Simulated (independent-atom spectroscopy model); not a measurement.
**CsLi₂F₃: electron-excited X-ray lines**

Material: CsLi₂F₃, density 3.999 g/cm³ (from a DFT-relaxed cell). Calculated thin-foil intensities (RBEB ionisation, xraylib yields and rates) for an ideal detector. Only a fixed set of main lines is modelled (Kα, Kβ; from Sc Lℓ, Lη, Lα, Lβ1-4,6,15, Lγ1-3; from Gd Mα and Mβ, which are rough), and Siegbahn partners within 80 eV are merged at their weighted mean. Lines under 0.5 % are left out.

Input settings:

```yaml
task: "edx"
elements: ["Cs", "Li", "F"]
counts: [1, 2, 3]
density: 3.999   # g/cm^3
beam_energy: 80.0   # keV
range_end: 20   # keV
```

Conditions: 80 keV beam, spectrum up to 20 keV.

```
energy (keV)  assignment  relative intensity
       0.677     F Kα1,2               100.0
       3.795       Cs Lℓ                 1.8
       4.142       Cs Lη                0.57
       4.285    Cs Lα1,2                46.3
       4.620      Cs Lβ1                20.5
       4.690    Cs Lβ3,4                 8.1
       4.935   Cs Lβ2,15                 7.0
       5.281      Cs Lγ1                 3.2
       5.549    Cs Lγ2,3                 1.8
```

No peak is listed for Li: its lines are not excited, lie outside the range or fall under the cut.
